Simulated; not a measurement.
**Find the missing element**

Cell vectors (Å):

```
0.0000 3.0230 3.0230
3.0230 0.0000 3.0230
3.0230 3.0230 0.0000
```

```
atom       a       b       c
  Th  0.5000  0.5000  0.5000
   X  0.0000  0.0000  0.0000
```

Method: LDA, all-electron LAPW, with spin-orbit coupling. k mesh 10×10×10, fine mesh 12×12×12, Fermi-Dirac smearing of 0.100 eV, lines of 0.2 eV, Drude damping 0.2 eV.

Independent-particle optical response of a crystal from Kohn-Sham bands on the fine mesh with a Drude term, no local fields or excitons; Cartesian axes as in the cell vectors.

```json
{"Fine mesh": "12, 12, 12", "Line width": "0.2 eV", "Drude damping": "0.2 eV", "Further gaussian width": "0.3 eV"}
```

```tsv
photon energy (eV)	dielectric imag xx
1.2	28.92
2.4	15.37
3.6	10.05
4.8	9.72
6	10.83
7.2	3.33
8.4	3.23
9.6	0.91
10.8	0.92
12	1.17
13.2	0.68
14.4	0.28
15.6	0.54
16.8	0.81
18	0.94
19.2	1.15
20.4	1.52
21.6	0.55
22.8	0.4
24	0.44
25.2	0.35
26.4	0.74
27.6	0.89
28.8	0.31
30	0.33
```

All X atoms are one element. Which one was computed?

Ge; the crystal is ThGe (Fm-3m).

Caveats: these sums move with the mesh, by several per cent and more for small sheets; Fermi surface not resolved by the mesh; spectra summed at the mesh points alone.

A run of the LDA band structure with spin-orbit coupling behind this (2 atoms in its input) took 4.8 min of wall time on one thread of Intel Xeon 6975P-C (Granite Rapids), with a peak memory of 0.83 GiB. The host was shared with other jobs. The program was a development build.
